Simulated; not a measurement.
LaGaHO$_{2}$ in space group P4/mmm (No. 123; La on 1d, Ga on 1a, O on 2f, H on 1b) at seven volumes, the unnamed program at the PBEsol level (PAW), shape and atoms relaxed at each. One row is withheld.

| V (Å³/atom) | P (GPa) |
|---|---|
| 10.647 | 14.88 |
| 10.998 | 9.20 |
| 11.349 | 4.29 |
| 11.700 | -0.01 |
| 12.051 | -3.72 |
| 12.402 | ? |
| 12.753 | -9.56 |

Fit the shown pressures and predict the withheld one.

Third-order Birch–Murnaghan: P = (3/2)B₀(x^(7/2) − x^(5/2))[1 + (3/4)(B′ − 4)(x − 1)] with x = (V₀/V)^(2/3). Least squares on the six rows gives V₀ = 11.700 Å³/atom, B₀ = 131.5 GPa, B′ = 3.89. At V = 12.402, x = 0.9619 and P = -6.84 GPa. The run itself gave -6.89 GPa.

The start of the workflow was typed in or built on a structure type; neither database checked (COD, Materials Project) lists it. Whether it is the stable phase at ambient conditions was not checked. Symmetry was held in the PBEsol relaxation; its stability against distortions is not shown here. Spin–orbit coupling is left out wherever it is not named.

Potentials: the earlier of the program's two PAW sets. The files were generated under PBE; for other functionals the program regenerates the frozen cores, and for LDA and PBEsol the local potential too.
